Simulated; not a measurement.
# CuGe3F6: settings compared

input.yaml:

```yaml
crystal:
  lattice:
    - [0.0, 3.96337742, 3.96337742]
    - [3.96337742, 0.0, 3.96337742]
    - [3.96337742, 3.96337742, 0.0]
  atoms:
    - { symbol: Ge, position: [0.25, 0.25, 0.25] }
    - { symbol: Ge, position: [0.75, 0.75, 0.75] }
    - { symbol: Ge, position: [0.0, 0.0, 0.0] }
    - { symbol: Cu, position: [0.5, 0.5, 0.5] }
    - { symbol: F, position: [0.3076, 0.6924, 0.3076] }
    - { symbol: F, position: [0.3076, 0.6924, 0.6924] }
    - { symbol: F, position: [0.6924, 0.3076, 0.6924] }
    - { symbol: F, position: [0.6924, 0.3076, 0.3076] }
    - { symbol: F, position: [0.3076, 0.3076, 0.6924] }
    - { symbol: F, position: [0.6924, 0.6924, 0.3076] }
  symmetry: { tolerance: 0.0003 }
kpoints:
  mp_grid: { grid: [4, 4, 4], shift: [0, 0, 0] }
magnetization:
  spin_polarized: false
scf:
  occupations: { method: fermi_dirac }
hamiltonian:
  pseudopotentials: { kind: paw }
  xc: r2scan
basis:
  ecutwfc: 500
output:
  forces: true
  stress: true
  eigenvalues: true
  write_density: true
  write_potential: true
  elf: true
  volumetric_format: npy
```

Launch command:

```bash
dft run input.yaml --threads 1 --pin off --max-ram 2560MiB --backend cpu --events-out ev --progress --plain --runs-dir out
```

Origin of the cell: a known structure type with other elements, at an estimated volume, so it need not be a known compound.

The smearing width isn't typed, so it takes its default of 0.1 eV.

Output of this run (shortened):

```
Pseudopotentials: kind: paw
Pseudopotential: Ge, paw, valence charge 14, recommended cutoff 500 eV (meta_gga), Ge.paw
Pseudopotential: Cu, paw, valence charge 19, recommended cutoff 500 eV (meta_gga), Cu.paw
Pseudopotential: F, paw, valence charge 7, recommended cutoff 500 eV (meta_gga), F.paw
Functional definition: r2SCAN
  exchange = r2scan_x(k0 = k0, k1 = k1, a1 = a1)
  correlation = r2scan_c
Crystal: 10 atoms, lattice volume = 124.516 Å³
Basis set: ecut = 500 eV, 3143 PW (Γ), exchange–correlation on 180×180×180 points (64 copies of the dense FFT grid, shifted against one another)
Bands: 62, of which v1, the nominal top of the filled ones, is band 52 counted from 1 (51 counted from 0)
Symmetry: 48 space group operations
[… 11 lines left out …]
Initial density: superposition of atomic densities (neutral atoms: chi_scale 0, normalization atom), corrected by the library's trained network
Functional: x = r2scan, c = r2scan; τ floored in thin density (d = 2e-4 eV/Å³)
SCF iter   1: F=—  HF=-24378.130275 eV  Δρ=5.23e-2  dr2=3.25e0  dr2_τ=4.06e-1
SCF iter   2: F=—  HF=-24379.436478 eV  Δρ=1.27e-1  dr2=1.60e1  dr2_τ=8.55e-2  defer=5  recentre
SCF iter   3: F=—  HF=-24378.098714 eV  Δρ=1.72e-2  dr2=4.29e-1  dr2_τ=4.72e-3  defer=7
SCF iter   4: F=—  HF=-24378.075827 eV  Δρ=9.04e-3  dr2=5.28e-2  dr2_τ=2.10e-3  defer=7
SCF iter   5: F=—  HF=-24378.078895 eV  Δρ=4.31e-3  dr2=1.23e-2  dr2_τ=3.77e-4  defer=7
[… 3 lines left out …]
SCF iter   9: F=—  HF=-24378.078492 eV  Δρ=9.65e-5  dr2=1.30e-5  dr2_τ=2.07e-7  defer=7
SCF iter  10: F=—  HF=-24378.078618 eV  Δρ=2.33e-4  dr2=6.29e-5  dr2_τ=3.12e-7  defer=7
SCF iter  11: F=—  HF=-24378.078615 eV  Δρ=1.54e-5  dr2=3.27e-7  dr2_τ=5.58e-9  defer=7
SCF iter  12: F=—  HF=-24378.078615 eV  Δρ=1.13e-5  dr2=1.64e-7  dr2_τ=9.23e-10
SCF iter  13: F=-24378.078615 eV  HF=-24378.078615 eV  Δρ=5.99e-6  dr2=4.32e-8  dr2_τ=1.53e-10
SCF 1 converged in 13 iterations: F = -24378.078615 eV  dr2 = 4.32e-8
SCF converged after 13 iterations
Free energy (F): -24378.078615 eV
Harris-Foulkes:  -24378.078615 eV  (|F-HF|=4.05e-8)
Internal energy: -24377.898984 eV  (E = F + TS)
E sigma→0 (E₀):  -24377.988800 eV
Entropy (-TS):   -0.179631 eV (-17.963 meV/atom)
Fermi energy:    9.619695 eV
--- Per-component energies (eV) ---
  E_band       = -1229.310323
  E_kinetic    = 1904.554087
  E_local      = -17550.006100  (includes V_loc(G=0)·N_el)
  E_nonlocal   = 2067.821992
  E_hartree    = 7553.794307
  E_xc         = -771.063145
  E_vxc        = -1029.856495  (∫ρ·V_xc dr)
  E_paw        = -8956.928326  (= ΣΔE_a)
  E_vpaw       = -1799.370652  (= ΣTr[D̂ρ^β])
  E_aug_tail   = 0.006624  (compensation charges beyond the density's cutoff)
  E_vtau       = 69.925637  (kinetic-family band-sum trace: ∫τ·v_τ [+ j·A + Jᵃ·Aᵃ] dr)
  E_ewald      = -8622.331669
  E_core_change = -3.746754  (= ΣΔE_core)
  E_smearing   = -0.179631  (= −TS)
  Σ components = -24378.078615   (vs F -24378.078615, Δ=0.00e0)
--- Forces (eV/Å), atoms counted from 1 ---
  atom   1  Ge    -0.000000    -0.000000     0.000000
[… 4 lines left out …]
  atom   6  F     14.557529    -0.000000     0.000000
  atom   7  F      0.000000    14.557529    -0.000000
  atom   8  F    -14.557529     0.000000    -0.000000
  atom   9  F     -0.000000     0.000000   -14.557529
  atom  10  F      0.000000     0.000000    14.557529
  max |Σ_I F_I| component: 1.78e-15 eV/Å
--- Stress (GPa, compression-positive) ---
       63.693374      -0.000000       0.000000
       -0.000000      63.693374       0.000000
       -0.000000      -0.000000      63.693374
  P = ⅓ Tr σ = 63.6934 GPa (636.934 kbar)
```

The same input was run again with these changes:

1. `scf.eigensolver.kind` default → davidson
2. `scf.convergence.dr2_threshold` default → 1.0e-08; `hamiltonian.hubbard` default → { sites: [{ species: Cu, l: d, u_eff: 6.0 }], double_counting: fll }; `scf.n_extra_bands` default → 16
3. `scf.convergence.dr2_threshold` default → 1.0e-09; `basis.ecutwfc` 500 → "36.7 Ry"; `crystal.symmetry` { tolerance: 0.0003 } → { detect: false }
4. `magnetization` { spin_polarized: false } → { spin_polarized: true, spin_orbit: true }; `hamiltonian.pseudopotentials` { kind: paw } → { kind: nc }; `scf.max_iter` default → 80; typed moments: none

```
 run            end  SCF iterations  P (GPa)  max force component (eV/Å)  moment (μB)  ΔE(σ→0) (meV/atom)
base      converged              13    63.69                      14.558            –                   0
   1      converged              13    63.69                      14.557            –                0.00
   2      converged              17    64.62                      15.122            –                   –
   3      converged              15    63.69                      14.558            –                0.06
   4  input refused               0        –                           –            –                   –
```

Energies are compared only where functional, datasets, charge and starting cell are the same.

Caveats of the base run: no moments, though an odd count or open d shells may carry them; the given cell is far from equilibrium, with atoms too close or a volume far off; the k mesh is coarse if the cell is a metal.

Run 3: the cutoff lies below the datasets' advice.

The base run took 17 s on 1 thread of Arm Neoverse V1 (shared host), peak memory 0.81 GiB, from the program's own first density.
